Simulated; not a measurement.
# Cd₃Se and its competing phases

Method: DFT PBE, scalar-relativistic, plane waves, PAW. Settings: cutoff 420 eV, Γ-centred meshes spaced at most about 0.3 Å⁻¹, and about 0.25 Å⁻¹ or finer for metals (2π included), Gaussian smearing. No spin polarisation.

Energies over the elements count from the elements' standard structures at the same level, with no fitted energy shifts.

All energies are static (0 K, no zero-point motion). The reference form of Se is held partly by dispersion forces, which this level lacks.

The competitors are the elements and 2 reference phases of this chemical system (from databases or known types: CdSe, CdSe2), relaxed at the same level; other known phases may be missing.

The candidate was reached from: random cell.

```xyz
4
Lattice="0.0000 3.6475 3.6475 3.6475 0.0000 3.6475 3.6475 3.6475 0.0000" Properties=species:S:1:pos:R:3 pbc="T T T"
Cd    3.6475    3.6475    3.6475
Cd    5.4713    5.4713    5.4713
Cd    1.8238    1.8238    1.8238
Se    0.0000    0.0000    0.0000
```

Task: Into what would it decompose?

Result: Its formation energy is 0.061 eV/atom. The lowest competing mixture at this composition is this:

```json
{"phase": "Cd", "space group": "-", "source": "element", "share of atoms": "0.5000", "ΔE_f (eV/atom)": "-0.0060"}
{"phase": "CdSe", "space group": "F-43m (No. 216)", "source": "Materials Project", "share of atoms": "0.5000", "ΔE_f (eV/atom)": "-0.633"}
```

The lowest database cell of Cd (-0.0060) lies slightly below the reference, hence the non-zero entry.

The mixture lies at -0.320 eV/atom, and the candidate lies 0.38 eV/atom above it. The candidate matches no cell in the subsets of the Crystallography Open Database and the Materials Project at hand. The margin is far too high for a likely synthesis. It has the BiF3 (D0_3) type.
